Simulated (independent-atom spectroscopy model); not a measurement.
## Electron-excited X-ray lines of Th₂Al₂C₃

Material: Th₂Al₂C₃, density 8.327 g/cm³ (from a DFT-relaxed cell). Calculated thin-foil intensities (RBEB ionisation, xraylib yields and rates) for an ideal detector. Only a fixed set of main lines is modelled (Kα, Kβ; from Sc Lℓ, Lη, Lα, Lβ1-4,6,15, Lγ1-3; from Gd Mα and Mβ, which are rough), and Siegbahn partners within 80 eV are merged at their weighted mean. Lines under 0.5 % are left out.

Input settings:

```yaml
task: "edx"
elements: ["Th", "Al", "C"]
counts: [2, 2, 3]
density: 8.327   # g/cm^3
beam_energy: 60.0   # keV
range_end: 10   # keV
```

Conditions: 60 keV beam, spectrum up to 10 keV.

```tsv
energy (keV)	assignment	relative intensity
0.277	C Kα1,2	38.4
1.487	Al Kα1,2	49.5
1.554	Al Kβ1,3	0.65
2.996	Th Mα1,2	100.0
3.147	Th Mβ	58.1
```
